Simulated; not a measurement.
ZrFe₂, a known structure type with other elements, at an estimated volume

```yaml
crystal:
  lattice:
    - [0.00000, 3.62390, 3.62390]
    - [3.62390, 0.00000, 3.62390]
    - [3.62390, 3.62390, 0.00000]
  atoms:
    - { symbol: Zr, position: [0.00000, 0.00000, 0.00000] }
    - { symbol: Zr, position: [0.25000, 0.25000, 0.25000] }
    - { symbol: Fe, position: [0.62500, 0.62500, 0.62500] }
    - { symbol: Fe, position: [0.12500, 0.62500, 0.62500] }
    - { symbol: Fe, position: [0.62500, 0.62500, 0.12500] }
    - { symbol: Fe, position: [0.62500, 0.12500, 0.62500] }
```

Level: PBEsol, spin-orbit coupling; 420 eV; 6×6×6 Γ-centred mesh; fermi-dirac occupations (width 0.0317 eV); the program, fixed geometry.

Magnetic state (reached from a saved solution, and it need not be the lowest): Zr1 along (-0.71, -0.71, 0.00), Zr2 along (-0.71, -0.71, 0.00), Fe3 along (0.71, 0.71, 0.00), Fe4 along (0.71, 0.71, 0.00), Fe5 along (0.71, 0.71, 0.00), Fe6 along (0.71, 0.71, 0.00).

Q: Which element gives electrons and which takes them?

A: Bader charges in e: Zr +1.19, Fe -0.59. In the mean Zr gives up most and Fe takes most.

Q: Are the atoms at rest?

A: Nearly at rest: the largest force is 0.001 eV/Å.

Q: What is the formation energy?

A: -0.19 eV an atom against the elements' usual phases (free molecules for gases, crystals otherwise, with no correction for O₂ or N₂), so it is bound against them; other compounds may still compete. Relaxing would lower it.

Q: What happens at the Fermi level?

A: It is a metal, with about 4 states/eV a cell as the mean within 0.25 eV of the Fermi level, mostly Fe d (59 %) and Zr d (24 %).

Origin: a known structure type with other elements, at an estimated volume, so it need not be a known compound. Caveats: atoms or cell far from equilibrium; the SCF threshold is loose for a stress.

The run behind this (6 atoms in its input) took 1.7 min (wall time) on 2 threads (processor not recorded). The program was a development build.
